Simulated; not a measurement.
This cell of Si is off equilibrium: its atoms are displaced from a relaxed structure of space group Cmcm, which lowers the symmetry.

```
CELL_PARAMETERS angstrom
      1.90036    -5.31985     0.00000
      1.90036     5.31985     0.00000
      0.00000     0.00000    12.57001
ATOMIC_POSITIONS crystal
  Si 0.75854 0.24146 0.44732
  Si 0.24146 0.75854 0.55268
  Si 0.24445 0.75555 0.94266
  Si 0.75555 0.24445 0.05734
  Si 0.43124 0.56876 0.65765
  Si 0.56876 0.43124 0.34235
  Si 0.57376 0.42624 0.15679
  Si 0.42624 0.57376 0.84321
  Si 0.97224 0.02776 0.40865
  Si 0.02776 0.97224 0.59135
  Si 0.03001 0.96999 0.90988
  Si 0.96999 0.03001 0.09012
```

The numbers are results of LDA (plane waves to 420 eV, PAW, scalar-relativistic), not measurements. k mesh 8×8×2 (Γ-centred), Fermi-Dirac smearing 0.05 eV. Compression counts positive. Si was relaxed with its symmetry unable to fall. This structure of Si comes from the Materials Project and wasn't matched to a measured cell, so whether it has been observed is unchecked; the measured ambient cells at hand have space group No. 227.

Task: What forces act on the atoms (eV/Å, Cartesian)?

Result: 
| atom | Fx | Fy | Fz |
|---|---|---|---|
| Si1 | 0.000 | 0.293 | -0.619 |
| Si2 | 0.000 | -0.293 | 0.619 |
| Si3 | 0.000 | 0.398 | 0.645 |
| Si4 | 0.000 | -0.398 | -0.645 |
| Si5 | 0.000 | 0.536 | -0.088 |
| Si6 | 0.000 | -0.536 | 0.088 |
| Si7 | 0.000 | 0.616 | 0.150 |
| Si8 | 0.000 | -0.616 | -0.150 |
| Si9 | 0.000 | 0.261 | 0.173 |
| Si10 | 0.000 | -0.261 | -0.173 |
| Si11 | 0.000 | 0.256 | -0.160 |
| Si12 | 0.000 | -0.256 | 0.160 |

Task: Give the stress tensor in GPa and the pressure.

Result: 
```
   0.07     0.00     0.00
   0.00     0.11     1.11
   0.00     1.11     0.06
```
The pressure, a third of the trace, is 0.08 GPa.

(A displaced cell: forces are minus the slopes of the energy, force constants its curvatures, and phonons follow from these.)
